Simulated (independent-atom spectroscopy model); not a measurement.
# Angle-resolved photoemission from 1.7 nm GaAs on Si

Simulated: angle-resolved photoelectron peak ratio of a uniform film on a substrate, with effective attenuation lengths from TPP-2M inelastic mean free paths (nominal band gaps) corrected for elastic scattering by the single-scattering albedo, Dirac-Hartree-Slater cross sections, magic-angle geometry in the dipole approximation. Angles are from the surface normal. Film GaAs (4.71 g/cm³) on Si (2.33 g/cm³), photon energy 9251.7 eV, peaks As 2s (film) and Si 1s (substrate).

Attenuation lengths: 11.6 nm for the film peak in the film, 11.2 nm for the substrate peak in the film and 12.1 nm in the substrate.

The ratio is R = R∞·[1 − exp(−d/(L_f cos θ))]/exp(−d/(L_s cos θ)), with L_f and L_s the first two lengths and R∞ = 0.5446 the ratio of the bulk signals, which holds the third.

```csv
emission angle (°),film/substrate ratio
0,0.0866
10,0.0881
20,0.0927
30,0.101
40,0.116
45,0.127
50,0.141
55,0.160
```
